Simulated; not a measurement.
ZnO:
Space group P6₃/mmc (No. 194); a = b = 2.978 Å, c = 5.119 Å, α = β = 90.00°, γ = 120.00°

```csv
atom,site,symmetry,x,y,z
Zn,2a,-3m.,0.0000,0.0000,0.0000
O,2c,-6m2,0.3333,0.6667,0.2500
```

Relaxed at zero pressure with plane-wave PAW PBEsol.

The volume is raised by 6 % and shape and atoms relax at that volume. What pressure results, and how do the axes share the change?

-9.2 GPa; a 2.2 %, b 2.2 %, c 1.6 %; the energy rises by 18 meV/atom.

The gap sampled on the k-mesh is 0.68 eV before. And after?

0.42 eV.

Give the new structure.


Space group P6₃/mmc (No. 194); a = 3.042 Å, b = 3.042 Å, c = 5.199 Å, α = 90.00°, β = 90.00°, γ = 120.00°

```json
[
 {"atom": "Zn", "site": "2a", "symmetry": "-3m.", "x": "0.0000", "y": "0.0000", "z": "0.0000"},
 {"atom": "O", "site": "2c", "symmetry": "-6m2", "x": "0.3333", "y": "0.6667", "z": "0.2500"}
]
```

The phase is kept; no other phase was compared at this pressure.

Space group P6_3/mmc (NiAs type). The start of the workflow was typed in or built on a structure type; the Crystallography Open Database copy checked does not list it. It is not the phase usual at ambient conditions (space group No. 186). Symmetry was held in the PBEsol relaxation; of distortions, only those at the zone centre were tested.

Potentials: the later of the program's two PAW sets.
